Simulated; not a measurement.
CoSn:
```cif
data_Co3Sn3
_chemical_formula_sum 'Co3 Sn3'
_space_group_name_H-M_alt 'P 1'
_space_group_IT_number 1
_cell_length_a 5.24192
_cell_length_b 5.24192
_cell_length_c 4.18693
_cell_angle_alpha 90.000
_cell_angle_beta 90.000
_cell_angle_gamma 120.000
loop_
_space_group_symop_operation_xyz
  'x, y, z'
loop_
_atom_site_label
_atom_site_type_symbol
_atom_site_fract_x
_atom_site_fract_y
_atom_site_fract_z
_atom_site_occupancy
Co1 Co 0.50000 0.00000 0.00000 1
Co2 Co 0.50000 0.50000 0.00000 1
Co3 Co 0.00000 0.50000 0.00000 1
Sn1 Sn 0.00000 0.00000 0.00000 1
Sn2 Sn 0.33333 0.66667 0.50000 1
Sn3 Sn 0.66667 0.33333 0.50000 1
```

This is the r²SCAN-relaxed structure.

Q: All from r²SCAN (plane waves, PAW), unless another level is named. Predict the density of states at the Fermi level.

A: 0.38 states/eV per atom (mean over ±0.08 eV).

Q: And the formation energy from the elements (no fitted shifts)?

A: 0.064 eV/atom.

Space group P6/mmm. The r²SCAN relaxation kept the symmetry of its start. The workflow began spin-polarised and lost its moments. The references are the lowest solids computed at this level, not always the standard phases. Spin–orbit coupling is left out wherever it is not named.

Potentials: the later of the program's two PAW sets.
